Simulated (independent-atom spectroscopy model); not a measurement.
# Electron backscattering and penetration of LiInI₄

Material: LiInI₄, density 4.311 g/cm³ (from a DFT-relaxed cell). Monte Carlo simulation with 6000 electron tracks, free-atom Dirac elastic cross sections and the Joy-Luo stopping power; no straggling, secondaries or channelling.

Beam tilt 70° from the normal.

```
beam (keV)  backscatter coefficient  mean exit energy / beam energy  depth holding 99 % of tracks (nm)  median deposition depth (nm)  radius holding 90 % of exits (nm)
         2                     0.61                            0.78                                 61                            12                                 37
        15                     0.65                            0.85                               1300                           320                                670
        50                     0.65                            0.86                               8900                          2400                               4700
```

Run: 1.2 s of CPU time on 1 thread of Intel(R) Xeon(R) Processor @ 2.60GHz (shared host), peak memory 0.87 GiB.
